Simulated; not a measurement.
Consider the following.

TaS2 (CdI2 type)

```
TaS2
1.0
    3.36719     0.00000     0.00000
   -1.68360     2.91607     0.00000
    0.00000     0.00000     5.95486
Ta S
1 2
Cartesian
  0.00000   0.00000   0.00000
  0.00000   1.94405   1.51874
  1.68360   0.97202   4.43612
```

The volume is varied about the relaxed value V₀ at fixed cell shape. The atoms relax within the cell's symmetry.

Calculation: r2SCAN+rVV10 (plane waves to 500 eV, PAW, scalar-relativistic). k mesh 16×16×8 (Γ-centred), Fermi-Dirac smearing 0.05 eV. The energy includes the smearing's −TS. Stress and pressure are positive under compression. With the shape held, the modulus is that of even scaling; a crystal free to change shape is softer. Spin-orbit coupling is left out, though Ta is heavy. TaS2 is run without spin polarisation. TaS2 was relaxed with its symmetry unable to fall. The PAW data are the program's earlier set. The zero of ΔE is the relaxed starting cell.

The scan covers V/V₀ from 0.940 to 1.060 in 9 points.

Q: What is ΔE at V/V₀ = 1.060?

A: 12 meV/atom.

Q: What is ΔE at V/V₀ = 0.940?

A: 14 meV/atom.

Q: What pressure does the cell carry at V/V₀ = 0.940?

A: 4.1 GPa.

(A scan under strain: stresses follow from slopes of the energy per volume, elastic moduli from its curvatures.)
